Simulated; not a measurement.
Relaxed candidate structures of As:

A. R-3m, hexagonal axes (No. 166), hR2; a = 3.561 Å, b = 3.561 Å, c = 16.209 Å, α = 90.00°, β = 90.00°, γ = 120.00°; As 6c (0.000, 0.000, 0.376)

B. Cmce (No. 64), oS8; a = 3.656 Å, b = 11.127 Å, c = 4.628 Å, α = 90.00°, β = 90.00°, γ = 90.00°; As 8f (0.000, 0.393, 0.430)

C. P-3m1 (No. 164), hP4; a = 3.5781 Å, b = 3.5781 Å, c = 10.0142 Å, α = 90.00°, β = 90.00°, γ = 120.00°; As 2d (0.333, 0.667, 0.164); As 2c (0.000, 0.000, 0.300)

Task: Rank these by energy per atom (lowest first), as r2SCAN+rVV10 (plane waves to 500 eV, PAW, scalar-relativistic) gives it.

Result: B (reference), C (+0.03 eV/atom), A (+0.05 eV/atom)

Each run could gain symmetry but not lose that of its start, so entries can be saddle points. From databases, or of a type measured for this composition: Cmce, oS8; the others are generated cells (placed on structure types, drawn at random, substituted or restacked) that were not matched to a known phase here. A shares its space group with grey arsenic, but its layers are stacked differently and lie much further apart, so it is not that phase. Energies are at zero temperature and pressure, without zero-point motion. No spin polarisation in the result.
